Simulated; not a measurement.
# PaS in the zincblende structure

Method: PBE, scalar-relativistic; collinear spin; PAW, 420 eV, 10×10×10 k-mesh, Gaussian smearing of 0.05 eV; PAW files: the program's generated set soft_2.

```cif
data_structure
_symmetry_space_group_name_H-M 'F-43m'
_symmetry_Int_Tables_number 216
_cell_length_a 6.1602
_cell_length_b 6.1602
_cell_length_c 6.1602
_cell_angle_alpha 90.000
_cell_angle_beta 90.000
_cell_angle_gamma 90.000
_cell_volume 233.77
loop_
_atom_site_label
_atom_site_type_symbol
_atom_site_symmetry_multiplicity
_atom_site_Wyckoff_symbol
_atom_site_fract_x
_atom_site_fract_y
_atom_site_fract_z
_atom_site_occupancy
Pa1 Pa 4 a 0.00000 0.00000 0.00000 1
S1 S 4 d 0.25000 0.25000 0.75000 1
```

This is a trial structure: such lanthanide and actinide compounds mostly take the rock-salt structure.

Magnetic state: ferromagnetic, site spin moments Pa 0.67 μB.

The cell above was scaled in volume, its shape and atoms being fixed by the lattice's symmetry. Energies are counted from the cell above.

The cell is relaxed to zero pressure at this level.

| V (Å³/atom) | ΔE (meV/atom) | P (GPa) | largest moment (μB) |
| --- | --- | --- | --- |
| 27.61 | 22.0 | 4.7 | 0.62 |
| 28.05 | 11.3 | 3.3 | 0.63 |
| 28.64 | ? | ? | ? |
| 29.22 | 0.0 | 0.0 | 0.67 |
| 29.81 | 2.7 | -1.4 | 0.69 |
| 30.39 | 10.2 | -2.6 | 0.71 |
| 31.27 | 29.5 | -4.2 | 0.76 |
| 32.14 | 48.0 | -4.4 | 1.50 |

(1) Fill in the withheld row.

(2) Can a bulk modulus be trusted from these points?

Answers:

(1) ΔE (meV/atom): 2.6, P (GPa): 1.5, largest moment (μB): 0.65.

(2) No. The site moments jump between neighbouring points, so the points belong to different magnetic states and not to one curve.

The moment grows with the volume: wider spacing narrows the bands, and exchange then polarises them more fully.

Spin–orbit coupling, which matters for such heavy elements, is left out. Site moments are of spin, integrated over atomic spheres. The run is a metal.

Timing: 8 of the runs behind this (inputs of 2 atoms) needed 14 s to 3.6 min of wall time each (median 18 s), on 2 threads (processor not recorded). Launch command: `dft run input.yaml --threads 2 --pin off --max-ram 3072MiB --backend cpu --events-out ev --progress --plain --runs-dir out`. The program was a development build.
